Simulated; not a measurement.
Data:

NbRu:
```yaml
crystal:
  lattice:
    - [0.00000, 2.58215, 2.58215]
    - [2.58215, 0.00000, 2.58215]
    - [2.58215, 2.58215, 0.00000]
  atoms:
    - { symbol: Ru, position: [0.00000, 0.00000, 0.00000] }
    - { symbol: Nb, position: [0.50000, 0.50000, 0.50000] }
```

This is the r²SCAN-relaxed structure.

**Question.** All from the unnamed program at the r²SCAN level (PAW), unless another level is named. Estimate the bulk modulus (Birch–Murnaghan fit).

**Answer.** 200 GPa.

**Question.** And the elastic constants (relaxed ions, GPa)?

**Answer.** C11 = 342, C12 = 130, C44 = -15.8.

Space group Fm-3m (rock salt). The start of the workflow was typed in or built on a structure type; neither database checked (COD, Materials Project) lists it. COD files the formula under space group No. 123, 221, so this cell is another polymorph or a model. Rock-salt NbRu is a hypothetical structure here, not the alloy's stable phase. The r²SCAN relaxation kept the symmetry of its start. At this level the phase is mechanically unstable. No spin polarisation was allowed. Its formation energy is positive at this level, so it is also unstable against separation into the elements. As this level gives no gap, shear constants depend on the k-mesh and smearing (Fermi–Dirac, 0.1 eV here).

Potentials: the earlier of the program's two PAW sets. The files were generated under PBE; for other functionals the program regenerates the frozen cores, and for LDA and PBEsol the local potential too.
